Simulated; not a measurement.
Data:

Bi$_{2}$Se$_{3}$:
```cif
data_Bi2Se3
_chemical_formula_sum 'Bi2 Se3'
_space_group_name_H-M_alt 'P 1'
_space_group_IT_number 1
_cell_length_a 10.11438
_cell_length_b 10.11438
_cell_length_c 10.11438
_cell_angle_alpha 23.670
_cell_angle_beta 23.670
_cell_angle_gamma 23.670
loop_
_space_group_symop_operation_xyz
  'x, y, z'
loop_
_atom_site_label
_atom_site_type_symbol
_atom_site_fract_x
_atom_site_fract_y
_atom_site_fract_z
_atom_site_occupancy
Bi1 Bi 0.39899 0.39899 0.39899 1
Bi2 Bi 0.60101 0.60101 0.60101 1
Se1 Se 0.00000 0.00000 0.00000 1
Se2 Se 0.21512 0.21512 0.21512 1
Se3 Se 0.78488 0.78488 0.78488 1
```

This is the r²SCAN+D4-relaxed structure.

All from DFT-r²SCAN+D4 with PAW potentials, unless another level is named. Predict the Bader charges.

Bi +1.11, Se -0.90 to -0.66 e.

Space group R-3m. Symmetry was held in the r²SCAN+D4 relaxation. Scalar-relativistic: spin–orbit coupling is off unless named, which matters more the heavier the elements.

Potentials: the later of the program's two PAW sets.
